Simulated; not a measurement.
RuSe$_{2}$: computed property card

RuSe2:
```
CELL_PARAMETERS angstrom
      5.97084     0.00000     0.00000
      0.00000     5.97084     0.00000
      0.00000     0.00000     5.97084
ATOMIC_POSITIONS crystal
  Ru 0.00000 0.50000 0.50000
  Ru 0.50000 0.50000 0.00000
  Ru 0.50000 0.00000 0.50000
  Ru 0.00000 0.00000 0.00000
  Se 0.38029 0.11971 0.88029
  Se 0.61971 0.88029 0.11971
  Se 0.11971 0.88029 0.38029
  Se 0.88029 0.11971 0.61971
  Se 0.88029 0.38029 0.11971
  Se 0.11971 0.61971 0.88029
  Se 0.61971 0.61971 0.61971
  Se 0.38029 0.38029 0.38029
```

Space group Pa-3 (No. 205); conventional cell a = b = c = 5.9708 Å, α = β = γ = 90.00°.

Method: plane-wave PAW r²SCAN. The cell and atoms are relaxed at this level. Other levels are named where they apply.

**Cell and energy**

* **Volume per atom**: 17.74 Å³
* **Density**: 8.08 g/cm³
* **Formation energy from the elements (no fitted shifts)**: -0.53 eV/atom

**Electronic structure**

- Band gap = 0.50 eV (indirect)
- Valence-band maximum = on the Γ–X line, 83 % of the way from Γ
- Conduction-band minimum = at Γ
- Smallest direct gap on the standard path = 0.81 eV
- Electron effective mass = 0.32 mₑ (isotropic)
- Hole effective mass = 0.86, 0.95, 1.9 mₑ (principal values)
- HSE06 gap on the r²SCAN cell = 1.26 eV

**Mechanics**

* **Bulk modulus (Birch–Murnaghan fit)**: 149 GPa
* **Pressure derivative B′**: 5.0

**Charges**

- Bader charges: Ru +0.41, Se -0.20 e

The first step of the workflow began from a Materials Project structure, measured or hypothetical; the Crystallography Open Database files this formula in space group No. 205, but the cells were not matched. Whether it is the stable phase at ambient conditions was not checked. Symmetry was held in the r²SCAN relaxation; whether a distortion lowers the energy is not shown. The run is not spin-polarised. The references are the lowest solids computed at this level, not always the standard phases. Spin–orbit coupling is left out wherever it is not named.

Potentials: the later of the program's two PAW sets.
